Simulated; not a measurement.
Relaxed CrCuO2 (delafossite type, space group R-3m):

```xyz
4
Lattice="1.4819 0.8556 5.6401 -1.4819 0.8556 5.6401 0.0000 -1.7111 5.6401" Properties=species:S:1:pos:R:3 pbc="T T T"
Cu     0.0000     0.0000     0.0000
Cr     0.0000     0.0000     8.4602
O      0.0000     0.0000     1.8295
O      0.0000     0.0000    15.0910
```

Scan: atom 3 (O, nearest neighbour Cu at 1.829 Å; its periodic images, the nearest 2.96 Å away, move with it) is displaced along Cartesian x, direction (1.000, 0.000, 0.000) in Cartesian axes, by s. The other atoms stay.

Computed with PBEsol (plane waves to 420 eV, PAW, scalar-relativistic). k mesh 10×10×10 (Γ-centred), Fermi-Dirac smearing 0.05 eV. F∥ is the force on the atom along that direction. CrCuO2 is run spin-polarised and with no Hubbard U. CrCuO2 was relaxed with its symmetry unable to fall. Relaxed CrCuO2 ends ferromagnetic. Other magnetic orders were not checked, so this need not be the ground state.

```json
[
 {"s (Å)": "-0.550", "F∥ (eV/Å)": "6.324"},
 {"s (Å)": "-0.440", "F∥ (eV/Å)": "5.131"},
 {"s (Å)": "-0.330", "F∥ (eV/Å)": "3.793"},
 {"s (Å)": "-0.220", "F∥ (eV/Å)": "2.471"},
 {"s (Å)": "-0.110", "F∥ (eV/Å)": "1.212"},
 {"s (Å)": "0.000", "F∥ (eV/Å)": "0.000"},
 {"s (Å)": "0.110", "F∥ (eV/Å)": "-1.212"},
 {"s (Å)": "0.220", "F∥ (eV/Å)": "-2.471"},
 {"s (Å)": "0.330", "F∥ (eV/Å)": "-3.793"},
 {"s (Å)": "0.440", "F∥ (eV/Å)": "-5.131"},
 {"s (Å)": "0.550", "F∥ (eV/Å)": "-6.324"}
]
```

Q: What is the force constant k = d²E/ds² of this move at s = 0?

A: 11.0 eV/Å². The forces along the line at the two nearest points give (1.212 − (-1.212)) / (2·0.110) = 11.02 eV/Å²; the next pair corrects for the finite step.

(A displaced cell: forces are minus the slopes of the energy, force constants its curvatures, and phonons follow from these.)
